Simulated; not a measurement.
The relaxed structure here is a generated cell of Nb: the first start was made by placing the elements on the sites of a structure type, and the end was not matched to a known phase here, so it may be hypothetical. Known forms of Nb include space group No. 229.

The end point of a relaxation of Nb. Space group Pm-3n (No. 223). Level of theory: PBE (plane waves to 420 eV, PAW, scalar-relativistic).

```xyz
8
Lattice="5.2976 0.0000 0.0000 0.0000 5.2976 0.0000 0.0000 0.0000 5.2976" Properties=species:S:1:pos:R:3 pbc="T T T"
Nb     1.3244     0.0000     2.6488
Nb     3.9732     0.0000     2.6488
Nb     0.0000     2.6488     1.3244
Nb     0.0000     2.6488     3.9732
Nb     2.6488     1.3244     0.0000
Nb     2.6488     3.9732     0.0000
Nb     0.0000     0.0000     0.0000
Nb     2.6488     2.6488     2.6488
```

| Item | Result |
|---|---|
| Volume per atom | 18.58 Å³ |
| Density | 8.30 g/cm³ |
| Band gap | zero (metallic) |
| Density of states at the Fermi level | about 1.4 states/eV/atom (0.05 eV Fermi–Dirac broadening, 9×9×9 k-mesh) |
| Shortest distances | Nb–Nb 2.65 Å |
| k-mesh | 9×9×9 |

Band energies at high-symmetry points (eV from the Fermi level; labels of this space group; no spin-orbit coupling), from −5 eV up to 1.7 eV:

```csv
point,energies
Γ,-3.42 -3.42 -2.61 -2.61 -2.61 -2.52 -2.00 -1.84 -1.84 -1.84 -1.28 -1.28 -1.28 -1.20 -0.65 -0.65 -0.27 -0.27 -0.27 -0.16 -0.16 0.59 0.59 0.59
X,-4.27 -4.27 -3.45 -3.45 -2.57 -2.57 -2.24 -2.24 -2.00 -2.00 -1.64 -1.64 -1.03 -1.03 -0.88 -0.88 -0.06 -0.06 0.09 0.09 0.19 0.19 0.37 0.37 1.56 1.56
M,-3.36 -3.36 -3.32 -3.30 -3.20 -2.95 -2.95 -1.86 -1.64 -1.64 -1.42 -1.37 -1.19 -1.03 -1.03 -0.75 -0.41 -0.37 -0.26 -0.26 -0.05 0.33 0.33 1.33 1.33 1.37 1.61
R,-2.95 -2.95 -2.95 -2.95 -2.95 -2.95 -2.25 -2.25 -1.76 -1.76 -1.76 -1.76 -0.89 -0.89 -0.89 -0.89 -0.89 -0.89 0.14 0.14 0.14 0.14 0.14 0.14
```

No spin polarisation in the result.

The run could not lose the symmetry of its start, so the end can be a saddle point.

All atoms sit on sites fixed by symmetry, so only the cell could relax.
